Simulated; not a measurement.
BPt (anti-NiAs type, P6_3/mmc, with B on the Ni sites and Pt on the As sites) at seven volumes, PBE (plane waves, PAW), shape and atoms relaxed at each. One row is withheld.

| V (Å³/atom) | P (GPa) |
|---|---|
| 10.150 | 30.32 |
| 10.485 | ? |
| 10.820 | 8.44 |
| 11.154 | 0.00 |
| 11.489 | -7.14 |
| 11.823 | -13.17 |
| 12.158 | -18.25 |

Q: Fit the shown pressures and predict the withheld one.

A: P = (3/2)B₀(x^(7/2) − x^(5/2))[1 + (3/4)(B′ − 4)(x − 1)] with x = (V₀/V)^(2/3). Least squares on the six rows gives V₀ = 11.154 Å³/atom, B₀ = 258 GPa, B′ = 4.62. At V = 10.485, x = 1.0421 and P = 18.41 GPa. The run itself gave 18.46 GPa.

The workflow started from an entry of the Crystallography Open Database (COD). Whether it is the stable phase at ambient conditions was not checked. Symmetry was held in the PBE relaxation; its stability against distortions is not shown here. No spin polarisation was allowed. Spin–orbit coupling is left out wherever it is not named.

Potentials: the later of the program's two PAW sets.
